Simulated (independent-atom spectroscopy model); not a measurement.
# X-ray fluorescence of NaYb₃GeS₇

Material: NaYb₃GeS₇, density 5.455 g/cm³ (from a DFT-relaxed cell). Simulated primary fluorescence of a thick homogeneous sample (Sherman equation, xraylib cascade cross sections); no secondary enhancement or detector response. Only a fixed set of main lines is modelled (Kα, Kβ; from Sc Lℓ, Lη, Lα, Lβ1-4,6,15, Lγ1-3; from Gd Mα and Mβ, which are rough), and Siegbahn partners within 80 eV are merged at their weighted mean. Lines under 1 keV or 0.3 % are left out.

Conditions: 20.216 keV photons, incidence 45°, take-off 45° from the surface.

```
energy (keV)  assignment  relative intensity  depth (μm)
       1.522    Yb Mα1,2                 2.0        0.81
       1.570       Yb Mβ                0.30        0.44
       2.307     S Kα1,2                0.41        0.62
       6.545       Yb Lℓ                 3.4         5.3
       7.411    Yb Lα1,2               100.0         6.9
       7.580       Yb Lη                 1.7         7.2
       8.313      Yb Lβ4                15.9         8.7
       8.402      Yb Lβ1                78.9         8.9
       8.456      Yb Lβ6                 1.4         9.0
       8.537      Yb Lβ3                22.1         9.2
       8.757   Yb Lβ2,15                23.6         9.6
       9.780      Yb Lγ1                10.5         6.6
       9.876    Ge Kα1,2                56.9         6.7
      10.121    Yb Lγ2,3                 5.9         5.6
      10.980    Ge Kβ1,3                 7.3         6.0
```

The depth is the 1/e sampling depth of each line in this geometry.

No peak is listed for Na: its lines are not excited, lie outside the range or fall under the cut.
